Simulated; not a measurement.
The relaxed structure here is a generated cell of BP: the first start was made by placing the elements on the sites of a structure type, and the end was not matched to a known phase here, so it may be hypothetical. Known forms of BP include space group No. 216.

A relaxed structure of BP. Space group P4/mmm (No. 123). These are r2SCAN (plane waves to 500 eV, PAW, scalar-relativistic) values and carry that method's errors.

```cif
data_B2P2
_chemical_formula_sum 'B2 P2'
_space_group_name_H-M_alt 'P4/mmm'
_space_group_IT_number 123
_space_group_name_Hall '-P 4 2'
_cell_length_a 2.88486
_cell_length_b 2.88486
_cell_length_c 5.18597
_cell_angle_alpha 90.000
_cell_angle_beta 90.000
_cell_angle_gamma 90.000
loop_
_atom_site_label
_atom_site_type_symbol
_atom_site_symmetry_multiplicity
_atom_site_Wyckoff_symbol
_atom_site_fract_x
_atom_site_fract_y
_atom_site_fract_z
_atom_site_occupancy
B1 B 2 g 0.00000 0.00000 0.16774 1
P1 P 2 h 0.50000 0.50000 0.28790 1
```

```json
{
 "volume_per_atom": "10.79 Å³",
 "density": "3.22 g/cm³",
 "band_gap": "zero (metallic)",
 "Density of states at the Fermi level": "about 0.26 states/eV/atom (0.05 eV Fermi–Dirac broadening, 16×16×9 k-mesh)",
 "shortest_distances": "B–B 1.74 Å; B–P 2.13 Å; P–P 2.20 Å",
 "k-mesh": "16×16×9"
}
```

Band energies at high-symmetry points (eV from the Fermi level; labels of this space group; no spin-orbit coupling), from −5 eV up to 1.0 eV:

| point | energies |
|---|---|
| Γ | -2.36 -2.36 -0.43 0.32 0.32 |
| X | -4.95 |
| M | -3.95 -3.01 -1.62 |
| Z | -1.59 -1.59 -1.05 -1.05 |
| R | -3.72 -2.65 |
| A | -4.38 -0.73 0.10 |

No spin polarisation in the result.

The run could not lose the symmetry of its start: the end is stationary, and may be a saddle point rather than a minimum.

It was reached from a disturbed copy of a P4/mmm (No. 123) cell, against which it lies -0.30 eV/atom.
